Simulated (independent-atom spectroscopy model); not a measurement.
X-ray reflectivity of SiO₂ / SrTiO₃

Model calculation of the specular X-ray reflectivity by Parratt recursion with Névot-Croce roughness and Henke factors; no beam divergence or background; θ is the grazing angle of incidence, not 2θ. Photon energy 6930.3 eV; layers from the top.

```
 layer  density (g/cm³)  thickness (nm)  roughness of its top (nm)
  SiO₂              2.2            5.62                        0.8
SrTiO₃             5.12       substrate                       0.37
```

(θ (°), log₁₀ R): (0.100, -0.01), (0.150, -0.01), (0.200, -0.02), (0.250, -0.03), (0.300, -0.06), (0.350, -0.18), (0.400, -1.10), (0.450, -1.85), (0.500, -2.53), (0.550, -2.95), (0.600, -2.90), (0.650, -2.78), (0.700, -2.72), (0.750, -2.71), (0.800, -2.74), (0.850, -2.80), (0.900, -2.89), (0.950, -2.99), (1.000, -3.12), (1.050, -3.27), (1.100, -3.43), (1.150, -3.63), (1.200, -3.85), (1.250, -4.09), (1.300, -4.35), (1.350, -4.57), (1.400, -4.69), (1.450, -4.69), (1.500, -4.63), (1.550, -4.56), (1.600, -4.52), (1.650, -4.51), (1.700, -4.52), (1.750, -4.55), (1.800, -4.60), (1.850, -4.66), (1.900, -4.75), (1.950, -4.84), (2.000, -4.95), (2.050, -5.06), (2.100, -5.18), (2.150, -5.29), (2.200, -5.38), (2.250, -5.46), (2.300, -5.52), (2.350, -5.56), (2.400, -5.60), (2.450, -5.63), (2.500, -5.65), (2.550, -5.69), (2.600, -5.73), (2.650, -5.77), (2.700, -5.82), (2.750, -5.88), (2.800, -5.94), (2.850, -6.01), (2.900, -6.08), (2.950, -6.14), (3.000, -6.21), (3.050, -6.27)

The reflectivity stays below one half from 0.4° on. Away from its ends the grid shows 2 minima deeper than 0.02 in log₁₀ R, and log₁₀ R is -6.3 at 3.05°.
